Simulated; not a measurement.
BP (zinc blende, space group No. 216) at seven volumes, r²SCAN in a plane-wave PAW code, scaled uniformly. One row is withheld.

| V (Å³/atom) | P (GPa) | gap on the k-mesh (eV) |
|---|---|---|
| 10.621 | ? | ? |
| 10.971 | 11.76 | 1.33 |
| 11.321 | 5.45 | 1.37 |
| 11.671 | -0.01 | 1.42 |
| 12.021 | -4.75 | 1.45 |
| 12.371 | -8.85 | 1.49 |
| 12.722 | -12.41 | 1.53 |

Task: Fit the shown pressures and predict the withheld one.

Result: P = (3/2)B₀(x^(7/2) − x^(5/2))[1 + (3/4)(B′ − 4)(x − 1)] with x = (V₀/V)^(2/3). Least squares on the six rows gives V₀ = 11.670 Å³/atom, B₀ = 169 GPa, B′ = 3.79. At V = 10.621, x = 1.0648 and P = 19.02 GPa. The run itself gave 19.03 GPa.

Task: Do the same for the gap.

Result: A parabola in y = ln(V/V₀) gives E_g = 1.41 + (1.3)y + (0)y² eV; at y = -0.0942 that is 1.29 eV. The run gave 1.29 eV.

Space group F-43m (zinc blende). The r²SCAN relaxation kept the symmetry of its start; phonons on a q-mesh show no instability.

Potentials: the later of the program's two PAW sets.
